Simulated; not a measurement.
Ca₃BiN (anti-perovskite)

```yaml
crystal:
  lattice:
    - [4.88522, 0.00000, 0.00000]
    - [0.00000, 4.88522, 0.00000]
    - [0.00000, 0.00000, 4.88522]
  atoms:
    - { symbol: Ca, position: [0.50000, 0.00000, 0.50000] }
    - { symbol: Ca, position: [0.00000, 0.50000, 0.50000] }
    - { symbol: Ca, position: [0.50000, 0.50000, 0.00000] }
    - { symbol: Bi, position: [0.00000, 0.00000, 0.00000] }
    - { symbol: N, position: [0.50000, 0.50000, 0.50000] }
```

The slice is a {100} plane (indices of the conventional cell) through the point (0.000, 0.000, 0.000) (fractional), spanned by u = [100] and v = [010] in vectors of this cell: u (4.89 Å) and v (4.89 Å, at 90° to u). It covers one period; positions are fractions (u, v).

Calculation: r2SCAN (plane waves to 500 eV, PAW, scalar-relativistic). k mesh 7×7×7. Near the nuclei the fields are pseudised (PAW); where an atom keeps semicore shells as valence, they peak there. Ca3BiN was relaxed with its symmetry unable to fall. Spin-orbit coupling is left out, though Bi is heavy.

Q: Sketch the electron localisation function (ELF) on this plane as a map.

A: 
```
|xx.==+**+:.:+**+==.x|
|x.-=+*#*=:.:=*#*+=-.|
|-===+*#+:. .:+#*+===|
|==++*#+:     :+#*++=|
|++**#+:       :+#**+|
|**##+:  :=+=:  :+##*|
|***+:  -%@@@%-  :+**|
|++=:  :%@@x@@%:  :=+|
|:::.  =@@xxx@@=  .::|
|...   +@xxxxx@+   ..|
|:::.  =@@xxx@@=  .::|
|++=:  :%@@x@@%:  :=+|
|***+:  -%@@@%-  :+**|
|**##+:  :=+=:  :+##*|
|++**#+:       :+#**+|
|==++*#+:     :+#*++=|
|-===+*#+:. .:+#*+===|
|x.-=+*#*=:.:=*#*+=-.|
|xx.==+**+:.:+**+==.x|
|xxx-=+**+:.:+**+=-xx|
```
Scale: ten equal steps from 0.03 (start of ' ') to 0.86 (end of '@'), in the order ' .:-=+*#%@'. Values: electron localisation function (ELF). The map has 20 points along u (one character each, u = 0 at the left) and 20 along v (v = 0 in the bottom row). Points within 0.5 Å of a nucleus are blanked (x), as the pseudised field means little there.
